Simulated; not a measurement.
The following input was run with an electronic-structure code.

```yaml
crystal:
  lattice:
    - [6.5268492913, 0.0, 0.0]
    - [0.0, 6.5268492913, 0.0]
    - [0.0, 0.0, 6.5268492913]
  atoms:
    - { symbol: Cd, position: [0.5, 0.0, 0.5] }
    - { symbol: Cd, position: [0.5, 0.5, 0.0] }
    - { symbol: Cd, position: [0.0, 0.5, 0.0] }
    - { symbol: Cd, position: [0.0, 0.0, 0.5] }
    - { symbol: Cd, position: [0.5, 0.0, 0.0] }
    - { symbol: Cd, position: [0.0, 0.5, 0.5] }
    - { symbol: As, position: [0.25, 0.75, 0.75] }
    - { symbol: As, position: [0.75, 0.75, 0.25] }
    - { symbol: As, position: [0.75, 0.25, 0.75] }
    - { symbol: As, position: [0.25, 0.25, 0.25] }
basis:
  ecutwfc: 420
kpoints:
  mp_grid: { grid: [6, 6, 6] }
hamiltonian:
  xc: pbe
scf:
  occupations: { method: gaussian, width: 0.1 }
output:
  forces: true
  stress: true
  eigenvalues: true
```

Launched with
```bash
dft run input.yaml --threads 2 --pin off --max-ram 5120MiB --backend cpu --events-out ev --progress --plain --runs-dir out
```

These are results of an electronic-structure code, DFT PBE, scalar-relativistic, plane waves, PAW, not measurements.

Abridged output:

```
Pseudopotentials: kind: paw
Pseudopotential: Cd, paw, valence charge 20, recommended cutoff 420 eV (normal)
Pseudopotential: As, paw, valence charge 15, recommended cutoff 420 eV (normal)
Functional definition: PBE
Crystal: 10 atoms, lattice volume = 278.042 Å³
Basis set: ecut = 420 eV, 5449 PW (Γ), exchange–correlation on 90×90×90 points (8 copies of the dense FFT grid, shifted against one another)
Bands: 108, of which v1, the nominal top of the filled ones, is band 90 counted from 1 (89 counted from 0)
Symmetry: 48 space group operations
Space group: Pn-3m (ITA 224), of the structure as read, at distance tolerance 6.5e-5 Å
k-points: 20 of 216
Initial density: superposition of atomic densities (neutral atoms: chi_scale 0, normalization atom), corrected by the library's trained network
Initial wavefunctions: pseudopotential atomic-orbital guess
Functional: x = pbe(κ = 0.804, μ = 0.21951497), c = pbe(β = 0.06672455)
SCF iter   1: F=—  HF=-68950.657180 eV  |F-HF|=—  |Δ(HF+E_count)|=         —  Δρ=1.92e-3  dr2=1.86e-2  ethr=1.77e-3  ⟨swp⟩=5.4  Hψ=7227  notcnv=0  defer=27
SCF iter   2: F=—  HF=-68950.653091 eV  |F-HF|=—  |Δ(HF+E_count)|=   4.09e-3  Δρ=7.12e-4  dr2=1.53e-3  ethr=1.03e-5  ⟨swp⟩=2.0  Hψ=3459  notcnv=0  defer=77
SCF iter   3: F=—  HF=-68950.652871 eV  |F-HF|=—  |Δ(HF+E_count)|=   2.20e-4  Δρ=1.34e-4  dr2=9.12e-5  ethr=8.50e-7  ⟨swp⟩=2.0  Hψ=3271  notcnv=0  defer=77
SCF iter   4: F=—  HF=-68950.652763 eV  |F-HF|=—  |Δ(HF+E_count)|=   1.09e-4  Δρ=3.65e-5  dr2=4.94e-6  ethr=5.07e-8  ⟨swp⟩=2.0  Hψ=3269  notcnv=0  defer=77
SCF iter   5: F=—  HF=-68950.652762 eV  |F-HF|=—  |Δ(HF+E_count)|=   5.70e-7  Δρ=8.91e-6  dr2=3.44e-7  ethr=2.74e-9  ⟨swp⟩=2.0  Hψ=3268  notcnv=0  defer=77
SCF iter   6: F=-68950.652762 eV  HF=-68950.652762 eV  |F-HF|=2.53e-8  |Δ(HF+E_count)|=   3.98e-8  Δρ=3.85e-6  dr2=2.97e-8  ethr=5.56e-11  ⟨swp⟩=9.7  Hψ=9687  notcnv=0
SCF 1 converged in 6 iterations: F = -68950.652762 eV  dr2 = 2.97e-8
SCF converged after 6 iterations
Free energy (F): -68950.652762 eV
Harris-Foulkes:  -68950.652762 eV  (|F-HF|=2.53e-8)
Internal energy: -68950.639336 eV  (E = F + TS)
E sigma→0 (E₀):  -68950.646049 eV
Entropy (-TS):   -0.013426 eV (-1.343 meV/atom)
Fermi energy:    8.735280 eV
--- Per-component energies (eV) ---
  E_band       = -4017.276816
  E_kinetic    = 3434.037232
  E_local      = -30434.759519  (includes V_loc(G=0)·N_el)
  E_nonlocal   = -2484.587388
  E_hartree    = 14710.084128
  E_xc         = -1373.030837
  E_vxc        = -1640.927084  (∫ρ·V_xc dr)
  E_paw        = -31838.816968  (= ΣΔE_a)
  E_vpaw       = -2311.176626  (= ΣTr[D̂ρ^β])
  E_aug_tail   = 0.000110  (compensation charges beyond the density's cutoff)
  E_ewald      = -20963.566094
  E_smearing   = -0.013426  (= −TS)
--- Forces (eV/Å), atoms counted from 1 ---
  atom   1  Cd     0.00000000     0.00000000     0.00000000
  atom   2  Cd     0.00000000     0.00000000     0.00000000
  atom   3  Cd     0.00000000     0.00000000     0.00000000
  atom   4  Cd     0.00000000     0.00000000     0.00000000
  atom   5  Cd     0.00000000     0.00000000     0.00000000
  atom   6  Cd     0.00000000     0.00000000     0.00000000
  atom   7  As     0.00000000     0.00000000     0.00000000
  atom   8  As     0.00000000     0.00000000     0.00000000
  atom   9  As     0.00000000     0.00000000     0.00000000
  atom  10  As     0.00000000     0.00000000     0.00000000
--- Stress (GPa, compression-positive) ---
       -1.242083       0.000000       0.000000
        0.000000      -1.242083       0.000000
        0.000000       0.000000      -1.242083
  P = ⅓ Tr σ = -1.2421 GPa (-12.421 kbar)
--- Band table (eV; the first three rows and the last of 20) ---
  k-point 0: bands = ["-93.9393", "-93.9391", "-93.9391", "-93.9387", "-93.9387", "-93.9384", "-55.0222", "-55.0222", "-55.0222", "-55.0222", "-55.0222", "-55.0222", "-55.0117", "-55.0117", "-55.0117", "-55.0117", "-55.0117", "-55.0117", "-54.9649", "-54.9649", "-54.9649", "-54.9649", "-54.9649", "-54.9649", "-26.4308", "-26.4308", "-26.4306", "-26.4306", "-26.4306", "-26.4305", "-26.4305", "-26.4305", "-26.3509", "-26.3509", "-26.3508", "-26.3508", "-26.3508", "-26.3507", "-26.3507", "-26.3507", "-26.3254", "-26.3252", "-26.3252", "-26.3252", "-2.4197", "-1.9725", "-1.9725", "-1.9725", "-0.3287", "-0.2922", "-0.2922", "-0.2474", "-0.2474", "-0.2474", "-0.1889", "-0.1889", "0.0570", "0.1019" ...
  k-point 1: bands = ["-93.9393", "-93.9391", "-93.9391", "-93.9387", "-93.9386", "-93.9385", "-55.0222", "-55.0222", "-55.0221", "-55.0221", "-55.0215", "-55.0214", "-55.0124", "-55.0123", "-55.0117", "-55.0117", "-55.0117", "-55.0117", "-54.9649", "-54.9649", "-54.9649", "-54.9649", "-54.9649", "-54.9649", "-26.4308", "-26.4308", "-26.4306", "-26.4306", "-26.4306", "-26.4305", "-26.4305", "-26.4305", "-26.3509", "-26.3509", "-26.3508", "-26.3508", "-26.3508", "-26.3507", "-26.3507", "-26.3507", "-26.3254", "-26.3252", "-26.3252", "-26.3252", "-2.3846", "-1.9957", "-1.9705", "-1.9705", "-0.3164", "-0.2923", "-0.2767", "-0.2256", "-0.2256", "-0.2144", "-0.1919", "-0.1514", "0.0694", "0.0702" ...
  k-point 2: bands = ["-93.9392", "-93.9391", "-93.9390", "-93.9388", "-93.9386", "-93.9385", "-55.0222", "-55.0222", "-55.0221", "-55.0221", "-55.0195", "-55.0195", "-55.0143", "-55.0143", "-55.0117", "-55.0117", "-55.0116", "-55.0116", "-54.9649", "-54.9649", "-54.9649", "-54.9649", "-54.9649", "-54.9649", "-26.4307", "-26.4307", "-26.4306", "-26.4306", "-26.4306", "-26.4305", "-26.4305", "-26.4305", "-26.3509", "-26.3508", "-26.3508", "-26.3508", "-26.3508", "-26.3507", "-26.3507", "-26.3507", "-26.3254", "-26.3252", "-26.3252", "-26.3252", "-2.2912", "-2.0648", "-1.9663", "-1.9663", "-0.3016", "-0.2929", "-0.2501", "-0.2024", "-0.1679", "-0.1679", "-0.1016", "-0.0333", "0.0011", "0.0011" ...
  k-point 19: bands = ["-93.9389", "-93.9389", "-93.9389", "-93.9389", "-93.9389", "-93.9389", "-55.0170", "-55.0170", "-55.0170", "-55.0169", "-55.0169", "-55.0169", "-55.0169", "-55.0169", "-55.0169", "-55.0169", "-55.0169", "-55.0169", "-54.9650", "-54.9649", "-54.9649", "-54.9649", "-54.9649", "-54.9649", "-26.4306", "-26.4306", "-26.4306", "-26.4306", "-26.4306", "-26.4306", "-26.4305", "-26.4305", "-26.3508", "-26.3508", "-26.3508", "-26.3508", "-26.3508", "-26.3507", "-26.3507", "-26.3507", "-26.3253", "-26.3252", "-26.3252", "-26.3252", "-2.0485", "-2.0485", "-2.0485", "-2.0255", "-0.0754", "-0.0754", "-0.0754", "-0.0563", "-0.0563", "0.0664", "0.0664", "0.0664", "0.0959", "0.1002",  ...
```

The run converged.

It took 15 s on 2 threads of Arm Neoverse V1 (shared host), peak memory 0.86 GiB.